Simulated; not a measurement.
**All-electron card of ReTe2**

```xyz
3
Lattice="3.7609 0.0000 0.0000 -1.8805 3.2571 0.0000 0.0000 0.0000 6.5499" Properties=species:S:1:pos:R:3 pbc="T T T"
Re    0.0000    0.0000    0.0000
Te    0.0000    2.1714    1.6276
Te    1.8805    1.0857    4.9223
```

Atoms are numbered in the order listed.

The structure comes from a relaxation in the same program, started in the CdI2 type, and has space group P-3m1. Whether it is a known phase or the ground state wasn't checked.

Spin polarisation is left out, and whether a magnetic state lies lower isn't shown here.

Spin–orbit coupling is left out, though it moves levels of the heavy atoms by tenths of an eV or more.

All numbers are computed: DFT, PBE, all-electron LAPW, scalar-relativistic; DFT, PBE, PAW with the program's default frozen-core files, scalar-relativistic.

For LAPW: a Γ-centred 11×11×6 k mesh, Fermi–Dirac smearing of 0.08 eV, basis error target 0.5 meV/atom, no spin polarisation. PAW takes a cutoff of 420 eV at this cell. The runs share mesh, smearing and spin set-up. Values come from LAPW unless marked.

```
Löwdin charges (with 0.22 e of the cell spilling out of the atomic basis, so their sizes and signs hang on that basis) : Re1 0.11, Te2 0.05 e
Volume per atom                                                                                                        : 26.74 Å³
Pressure at this cell                                                                                                  : 0.00 GPa
```

Task: Density of states at the Fermi level (0.2 eV bin): what does the calculation give?

Result: 5.86 states/eV per cell.

Task: Give the computed value. Bader charges (from the PAW run).

Result: Re1 +0.23, Te2 -0.11 e.

Task: Predict this quantity. Band gap.

Result: none: with an odd electron count and no spin polarisation the bands can't all be full, a metal in this set-up (spin order or a larger cell could open a gap).

Of two timed runs behind this (inputs of 3 atoms), the shorter took 41 s of wall time and the longer 2.4 min, on one thread (processor not recorded). The program was a development build.
